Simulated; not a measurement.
The cell whose phonons are given is a generated cell of SnO: the first start was made by placing the elements on the sites of a structure type, and the end was not matched to a known phase here, so it may be hypothetical. Known forms of SnO include space group No. 129.

Phonons of a relaxed structure of SnO by density-functional perturbation theory (low response-accuracy setting, no LO–TO term) at Γ and zone-boundary points with q components 0 or ½ of the primitive reciprocal vectors. All values below come from PBEsol (plane waves to 420 eV, PAW, scalar-relativistic). Γ-centred k-mesh 10×10×8, Fermi–Dirac smearing 0.05 eV. The values are rounded to 5 cm⁻¹; in metals and narrow-gap cells they move by 10 % and more with mesh and smearing.

```xyz
4
Lattice="4.1144 0.0000 0.0000 -2.0572 3.5631 0.0000 0.0000 0.0000 5.1337" Properties=species:S:1:pos:R:3 pbc="T T T"
Sn     0.0000     2.3754     1.2834
Sn     2.0572     1.1877     3.8503
O      0.0000     2.3754     3.8503
O      2.0572     1.1877     1.2834
```

Space group P6₃/mmc (No. 194).

| q | wavenumbers (cm⁻¹; i marks imaginary) |
|---|---|
| Γ | 290i, 180i, 0 (×3), 70 (×2), 135, 155 (×2), 195 (×2) |
| M (½, 0, 0) | 290i, 235i, 215i, 135i, 65, 70, 100, 110, 130, 145, 170, 200 |
| A (0, 0, ½) | 50 (×4), 100 (×2), 185 (×4), 230 (×2) |
| L (½, 0, ½) | 185i (×2), 40 (×2), 90 (×2), 160 (×2), 170 (×2), 270 (×2) |

It is dynamically unstable: imaginary modes at Γ (290i cm⁻¹), M (½, 0, 0) (290i cm⁻¹), L (½, 0, ½) (185i cm⁻¹).

Following the mode at M (½, 0, 0): The pattern moves Sn by 0.06, O by 1.00 (largest amplitude of each element, relative to the largest of all) and lowers the symmetry to Pnma (No. 62) in a cell of 8 atoms. On relaxation it does not go back: it reaches Pnma (No. 62), 317 meV/atom below the parent; volume -11.4 %; gap 0.33 → 1.08 eV (no spin-orbit coupling).

Space group Pnma (No. 62); a = 5.346 Å, b = 4.432 Å, c = 5.625 Å, α = 90.00°, β = 90.00°, γ = 90.00°

| atom | site | symmetry | x | y | z |
|---|---|---|---|---|---|
| Sn | 4c | .m. | 0.2411 | 0.7500 | 0.0081 |
| O | 4c | .m. | 0.1188 | 0.7500 | 0.3820 |

Following the mode at Γ: The pattern moves Sn by 0.08, O by 1.00 (largest amplitude of each element, relative to the largest of all) and lowers the symmetry to P-3m1 (No. 164) in a cell of 4 atoms. On relaxation it does not go back: it reaches P-3m1 (No. 164), 314 meV/atom below the parent; volume +3.9 %; gap 0.33 → 0.71 eV (no spin-orbit coupling).

```cif
data_O2Sn2
_chemical_formula_sum 'Sn2 O2'
_space_group_name_H-M_alt 'P-3m1'
_space_group_IT_number 164
_space_group_name_Hall '-P 3 2"'
_cell_length_a 3.79561
_cell_length_b 3.79561
_cell_length_c 6.26559
_cell_angle_alpha 90.000
_cell_angle_beta 90.000
_cell_angle_gamma 120.000
loop_
_atom_site_label
_atom_site_type_symbol
_atom_site_symmetry_multiplicity
_atom_site_Wyckoff_symbol
_atom_site_fract_x
_atom_site_fract_y
_atom_site_fract_z
_atom_site_occupancy
Sn1 Sn 2 d 0.33333 0.66667 0.22548 1
O1 O 2 d 0.66667 0.33333 0.11957 1
```

No spin polarisation in the result.
